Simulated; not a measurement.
Values for one crystal, relaxed and computed with an electronic-structure code at the PBE level (PAW); other levels are named.

Volume per atom: 12.58 Å³
Band gap: 0.68 eV (direct)
Debye temperature from the elastic constants: 509 K
Static dielectric constant ε0 (ions relaxed, cell fixed): 14.0 (xx = yy), 10.9 (zz)
Poisson's ratio: 0.29
Zone-centre stability: no imaginary mode at Γ
HSE06 gap on the PBE cell: 2.38 eV

Pick the material that matches.
(A) PbSe, rock salt
(B) SnO2, rutile
(C) AlN, rock salt
(D) SnTe, rock salt

B, SnO2, rutile

Space group P4_2/mnm (rutile). The PBE relaxation kept the symmetry of its start. Spin–orbit coupling is left out wherever it is not named.

Potentials: the later of the program's two PAW sets.
